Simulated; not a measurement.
One crystal and one scan (scan of one atom of the cell) at two levels, r2SCAN (plane waves to 500 eV, PAW, scalar-relativistic) and PBE (plane waves to 420 eV, PAW, scalar-relativistic), each from its own relaxed cell and on its own mesh. The cell shown is that of r2SCAN.

Mg$_{2}$Si (antifluorite type, space group Fm-3m)

```
CELL_PARAMETERS angstrom
      0.00000     3.16984     3.16984
      3.16984     0.00000     3.16984
      3.16984     3.16984     0.00000
ATOMIC_POSITIONS crystal
  Si 0.00000 0.00000 0.00000
  Mg 0.25000 0.25000 0.25000
  Mg 0.75000 0.75000 0.75000
```

In this cell atom 1 (Si, nearest neighbour Mg at 2.745 Å; its periodic images, 4.5 Å or more away, move with it) is moved by s towards the nearest neighbour, unit vector (-0.577, -0.577, -0.577); all other atoms and the cell stay fixed.

Energies are smeared free energies. Mg2Si was relaxed with its symmetry unable to fall. The PAW data are the program's earlier set. Percentages come from the unrounded values.

Results of r2SCAN:

```
Quantity                                                                                                                   Value
----------------------------------------------------------------  --------------------------------------------------------------
Lattice constant a (Å)                                                                                                     6.340
Force constant k = d²E/ds² at s = 0 (finite differences) (eV/Å²)                                                            5.28
Shape of the curve                                                a single well with its minimum at or next to zero displacement
```

Question: What does PBE give for the same quantities?

Answer: 
```
quantity                                                            PBE     r2SCAN − PBE
----------------------------------------------------------------  -----  ---------------
Lattice constant a (Å)                                            6.364  -0.024 (-0.4 %)
Force constant k = d²E/ds² at s = 0 (finite differences) (eV/Å²)   4.85   +0.43 (+8.8 %)
```

r2SCAN gives the higher value for: force constant k = d²E/ds² at s = 0. r2SCAN gives the lower value for: lattice constant a. Both give the same shape of the curve: a single well with its minimum at or next to zero displacement.

(For displaced atoms, the force is minus the slope of the energy, and its curvature is a force constant, which sets phonon frequencies.)
